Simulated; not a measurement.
With the unnamed program at the PBEsol level (PAW), TaAl in the L1₀ or tetragonal B2 structure (P4/mmm) relaxes to a = 2.807 Å, c = 4.155 Å. Al has 12 nearest neighbours from 2.81 Å (cuboctahedral). Its formation energy from the elements is -0.22 eV/atom, with no fitted shifts.

Electronic character: metallic (no gap). Gap from PBEsol with spin–orbit coupling: none (metallic).

The bulk modulus is 1650 kbar. The highest mode at Γ lies at 304 cm^-1.

The start of the workflow was typed in or built on a structure type; neither database checked (COD, Materials Project) lists it. Its standing as an ambient phase is unchecked. Symmetry was held in the PBEsol relaxation; of distortions, only those at the zone centre were tested. The run is not spin-polarised. As this level gives no gap, phonon frequencies hold no LO–TO term and depend on the k-mesh and smearing (Fermi–Dirac, 0.1 eV here). Axis ratios of metals converge slowly with the k-mesh, so a and c are less sure than the volume. The references are the lowest solids computed at this level, not always the standard phases. Spin–orbit coupling is left out wherever it is not named.

Potentials: the earlier of the program's two PAW sets. The files were generated under PBE; for other functionals the program regenerates the frozen cores, and for LDA and PBEsol the local potential too.
